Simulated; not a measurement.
Input file for the program:

Input:
```yaml
crystal:
  lattice:
    - [6.4612194403, 0.0, 0.0]
    - [0.0, 6.4612194403, 0.0]
    - [0.0, 0.0, 33.0]
  periodic: [true, true, false]
  atoms:
    - { symbol: Sb, position: [0.0, 0.0, 0.5] }
    - { symbol: Sb, position: [0.5, 0.5, 0.5] }
    - { symbol: Sb, position: [0.1552514822, 0.6552514822, 0.5475995657] }
    - { symbol: Sb, position: [0.8447485178, 0.3447485178, 0.5475995657] }
    - { symbol: Sb, position: [0.3447485178, 0.1552514822, 0.4524004343] }
    - { symbol: Sb, position: [0.6552514822, 0.8447485178, 0.4524004343] }
kpoints:
  mp_grid: { grid: [10, 10, 1] }
hamiltonian:
  xc: r2scan
  dispersion: d4
  pseudopotentials: { kind: paw }
scf:
  occupations: { method: gaussian, width: 0.05 }
checkpoint: { read: metal.run }
output: { write_density: true, elf: true, volumetric_format: npy }
```

Output (shortened):

```
Pseudopotential: Sb, paw, valence charge 15
Functional definition: r2SCAN
Crystal: 6 atoms, lattice volume = 1377.663 Å³
Basis set: ecut = 500 eV, 35029 PW (Γ), exchange–correlation on 192×192×972 points (64 copies of the dense FFT grid, shifted against one another)
Bands: 54, of which v1, the nominal top of the filled ones, is band 45 counted from 1 (44 counted from 0)
Symmetry: 8 space group operations
Space group: P-421m (ITA 113), of the structure as read, at distance tolerance 1.1e-4 Å
k-points: 21 of 100
Stability of the state it starts from, as read at its close in the unpolarized treatment …
iter 1 solved again at ethr=1.12e-6 eV; its pass at ethr=3.10e-3 eV (dr2=1.01e-3 eV) is discarded
SCF iter   1: F=—  HF=-38992.809546 eV  |F-HF|=—  |Δ(HF+E_count)|=         —  Δρ=6.69e-7  dr2=1.11e-8  dr2_τ=9.95e-10  ethr=1.12e-6  ⟨swp⟩=4.9  Hψ=10023  notcnv=0
preconditioner: auto → LDOS
SCF iter   2: F=—  HF=-38992.809743 eV  |F-HF|=—  |Δ(HF+E_count)|=   1.97e-4  Δρ=7.68e-7  dr2=1.47e-8  dr2_τ=1.15e-9  ethr=1.23e-11  ⟨swp⟩=15.3  Hψ=6132  notcnv=0
SCF iter   3: F=-38992.809743 eV  HF=-38992.809743 eV  |F-HF|=3.57e-10  |Δ(HF+E_count)|=  5.60e-10  Δρ=3.20e-7  dr2=2.14e-9  dr2_τ=2.68e-10  ethr=1.23e-11  ⟨swp⟩=1.0  Hψ=3211  notcnv=0
SCF 1 converged in 3 iterations: F = -38992.809743 eV  dr2 = 2.14e-9
SCF converged after 3 iterations
Free energy (F): -38992.809743 eV
Harris-Foulkes:  -38992.809743 eV  (|F-HF|=3.57e-10)
Internal energy: -38992.804932 eV  (E = F + TS)
E sigma→0 (E₀):  -38992.807337 eV
Entropy (-TS):   -0.004811 eV (-0.802 meV/atom)
Fermi energy:    -4.030804 eV
--- Per-component energies (eV) ---
  E_band       = -2362.757090
  E_kinetic    = 1232.619113
  E_local      = -129098.780379  (includes V_loc(G=0)·N_el)
  E_nonlocal   = 2176.739764
  E_hartree    = 63466.432516
  E_xc         = -758.877062
  E_vxc        = -611.082313  (∫ρ·V_xc dr)
  E_paw        = -27610.061389  (= ΣΔE_a)
  E_vpaw       = -3038.127244  (= ΣTr[D̂ρ^β])
  E_aug_tail   = -0.000004  (compensation charges beyond the density's cutoff)
  E_vtau       = 43.017245  (kinetic-family band-sum trace: ∫τ·v_τ [+ j·A + Jᵃ·Aᵃ] dr)
  E_ewald      = 51596.524925
  E_disp       = -0.438638  (pairwise vdW)
  E_core_change = 3.036222  (= ΣΔE_core)
  E_smearing   = -0.004811  (= −TS)
  E_closure    =  0.000000  (closes the sum)
  Σ components = -38992.809743   (vs F -38992.809743, Δ=0.00e0)
  [band-id]    e_kinetic+e_local+e_nonlocal+2·e_hartree+e_vxc+e_vpaw+e_augmentation_tail+e_vtau = -2362.748786   (vs E_band -2362.757090, Δ=8.30e-3)
--- Band table (eV; the first three rows and the last of 21) ---
  k-point 0: bands = ["-34.7704", "-34.7619", "-34.7619", "-34.7523", "-34.7444", "-34.7444", "-34.7327", "-34.7269", "-34.7148", "-34.7111", "-34.4931", "-34.4784", "-34.4263", "-34.4263", "-34.3902", "-34.3624", "-34.3603", "-34.3603", "-34.3091", …
  k-point 1: bands = ["-34.7704", "-34.7623", "-34.7614", "-34.7521", "-34.7448", "-34.7446", "-34.7324", "-34.7269", "-34.7147", "-34.7112", "-34.4925", "-34.4785", "-34.4268", "-34.4268", "-34.3892", "-34.3626", "-34.3605", "-34.3603", "-34.3092", …
  k-point 2: bands = ["-34.7702", "-34.7635", "-34.7601", "-34.7516", "-34.7460", "-34.7453", "-34.7317", "-34.7271", "-34.7142", "-34.7112", "-34.4908", "-34.4790", "-34.4283", "-34.4281", "-34.3863", "-34.3631", "-34.3612", "-34.3603", "-34.3097", …
  k-point 20: bands = ["-34.7606", "-34.7606", "-34.7582", "-34.7582", "-34.7499", "-34.7499", "-34.7301", "-34.7301", "-34.7121", "-34.7121", "-34.4798", "-34.4798", "-34.4351", "-34.4351", "-34.3683", "-34.3683", "-34.3647", "-34.3647", "-34.3119", …
  the weakly bound empty levels are not read free of the cell's end (no_gap_told)
```

Cost: roughly 7 core-minutes on shared cores.

Space group P-42_1m. The layer was typed in or built on a layer type; whether it exists free-standing was not checked. The cell was relaxed with r²SCAN+D4 under the symmetry of its start; its stability against distortions is not shown here. Spin–orbit coupling is left out wherever it is not named.

Potentials: the later of the program's two PAW sets.

The program is a plane-wave DFT code.
